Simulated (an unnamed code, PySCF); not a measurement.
**What different calculations give for C2H3Br (SMILES C=CBr)**

**Molecular properties.** Dipole moment: 1.50 D (M06-2X/def2-TZVPD, PySCF) [1]. Dipole moment: 1.34 D (PBE/def2-TZVPD, PySCF) [1]. Highest occupied level: -8.62 eV (M06-2X/def2-TZVPD, PySCF) [1]. Highest occupied level: -6.33 eV (PBE/def2-TZVPD, PySCF) [1]. Mean static polarisability: 47.9 bohr³ (M06-2X/def2-TZVPD, PySCF) [1]. Mean static polarisability: 50.0 bohr³ (PBE/def2-TZVPD, PySCF) [1]. Orbital gap: 9.05 eV (M06-2X/def2-TZVPD, PySCF) [1]. Orbital gap: 4.91 eV (PBE/def2-TZVPD, PySCF) [1]. Atomisation energy: 529.8 kcal/mol (CCSD(T)/CBS(cc-pVQZ,cc-pV5Z) + [CCSDT(Q) - CCSD(T)]/cc-pVDZ, the unnamed code) [2].

[1] gas phase, geometry PBE0-D3(BJ)/def2-TZVP. [2] electronic, to ground-state atoms. No spin-orbit coupling.

Each value carries the errors of the level beside it; levels differ from row to row.
